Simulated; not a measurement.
MgO (space group P6_3/mmc)

```xyz
4
Lattice="3.4511 0.0000 0.0000 -1.7255 2.9887 0.0000 0.0000 0.0000 4.1376" Properties=species:S:1:pos:R:3 pbc="T T T"
Mg     1.7255     0.9962     3.1032
Mg     0.0000     1.9925     1.0344
O      1.7255     0.9962     1.0344
O      0.0000     1.9925     3.1032
```

The slice is a (1 -1 0 0) plane (indices of the conventional cell) through the point (0.667, 0.333, 0.750) (fractional), spanned by u = [110] and v = [001] in vectors of this cell: u (3.45 Å) and v (4.14 Å, at 90° to u). It covers one period; positions are fractions (u, v).

Calculation: LDA (plane waves to 420 eV, PAW, scalar-relativistic). k mesh 11×11×8. These are valence fields of a PAW run, semicore shells included where kept as valence: close to a nucleus they are smooth pseudo fields. MgO was relaxed with its symmetry unable to fall. This structure of MgO comes from the Materials Project and wasn't matched to a measured cell, so whether it has been observed is unchecked; the measured ambient cells at hand have space group No. 225.

Three fields on this plane, each scaled to ten steps between its own extremes (0 low, 9 high; the total valence density on a logarithmic scale, the potential cut 8 eV below its top; x marks points blanked near nuclei; v = 0 in the bottom row):

Map A
```
|xxxxxxx44455666655444xxxxxx|
|xxxxxx5444555665554445xxxxx|
|xxxxxx4333445555443334xxxxx|
|xxxxx432233444444332234xxxx|
|xxxx43222233333333222234xxx|
|xx543221122222222221122345x|
|655443221111111111112234455|
|666554321111111111112345566|
|888765432110000001123456788|
|xx998654321000000123456899x|
|xxxx98653210000001235689xxx|
|xxxxx986432100001234689xxxx|
|xxxxxx9753210000123579xxxxx|
|xxxxxx9764311001134679xxxxx|
|xxxxxxx86432111123468xxxxxx|
|xxxxxxx86432111123468xxxxxx|
|xxxxxxx86432111123468xxxxxx|
|xxxxxx9764311001134679xxxxx|
|xxxxxx9753210000123579xxxxx|
|xxxxx986432100001234689xxxx|
|xxxx98653210000001235689xxx|
|xx998654321000000123456899x|
|888765432110000001123456788|
|666554321111111111112345566|
|655443221111111111112234455|
|xx543221122222222221122345x|
|xxxx43222233333333222234xxx|
|xxxxx432233444444332234xxxx|
|xxxxxx4333445555443334xxxxx|
|xxxxxx5444555665554445xxxxx|
|xxxxxxx44455666655444xxxxxx|
|xxxxxxx44456666665444xxxxxx|
```

Map B
```
|xxxxxxx01467888876410xxxxxx|
|xxxxxx0014677887764100xxxxx|
|xxxxxx0013567777653100xxxxx|
|xxxxx000124566665421000xxxx|
|xxxx00001234555543210000xxx|
|xx000000012234432210000000x|
|000000000011222211000000000|
|333332110001111110001123333|
|888765321000000000012356788|
|xx998764210000000012467899x|
|xxxx99763210000001236799xxx|
|xxxxx987521000000125789xxxx|
|xxxxxx9863100000013689xxxxx|
|xxxxxx9974100000014799xxxxx|
|xxxxxxx97410000001479xxxxxx|
|xxxxxxx97410000001479xxxxxx|
|xxxxxxx97410000001479xxxxxx|
|xxxxxx9974100000014799xxxxx|
|xxxxxx9863100000013689xxxxx|
|xxxxx987521000000125789xxxx|
|xxxx99763210000001236799xxx|
|xx998764210000000012467899x|
|888765321000000000012356788|
|333332110001111110001123333|
|000000000011222211000000000|
|xx000000012234432210000000x|
|xxxx00001234555543210000xxx|
|xxxxx000124566665421000xxxx|
|xxxxxx0013567777653100xxxxx|
|xxxxxx0014677887764100xxxxx|
|xxxxxxx01467888876410xxxxxx|
|xxxxxxx01467888876410xxxxxx|
```

Map C
```
|xxxxxxx02578999987520xxxxxx|
|xxxxxx0036789999876300xxxxx|
|xxxxxx0146899999986410xxxxx|
|xxxxx002578999999875200xxxx|
|xxxx00146789999998764100xxx|
|xx000135678999999876531000x|
|000134567888999988876543100|
|233456778888888888887765433|
|555577888887777778888877555|
|xx677888877766667778888776x|
|xxxx77888766555566788877xxx|
|xxxxx778776544445677877xxxx|
|xxxxxx7776543333456777xxxxx|
|xxxxxx6766432222346676xxxxx|
|xxxxxxx66543211234566xxxxxx|
|xxxxxxx66542111124566xxxxxx|
|xxxxxxx66543211234566xxxxxx|
|xxxxxx6766432222346676xxxxx|
|xxxxxx7776543333456777xxxxx|
|xxxxx778776544445677877xxxx|
|xxxx77888766555566788877xxx|
|xx677888877766667778888776x|
|555577888887777778888877555|
|233456778888888888887765433|
|000134567888999988876543100|
|xx000135678999999876531000x|
|xxxx00146789999998764100xxx|
|xxxxx002578999999875200xxxx|
|xxxxxx0146899999986410xxxxx|
|xxxxxx0036789999876300xxxxx|
|xxxxxxx02578999987520xxxxxx|
|xxxxxxx02578899887520xxxxxx|
```

Problem. Assign the maps to these fields: electron localisation function (ELF); valence electron density; electrostatic potential energy of an electron, from the cell's mean.

Solution. A is the valence electron density; B is the electron localisation function (ELF); C is the electrostatic potential energy of an electron, from the cell's mean.
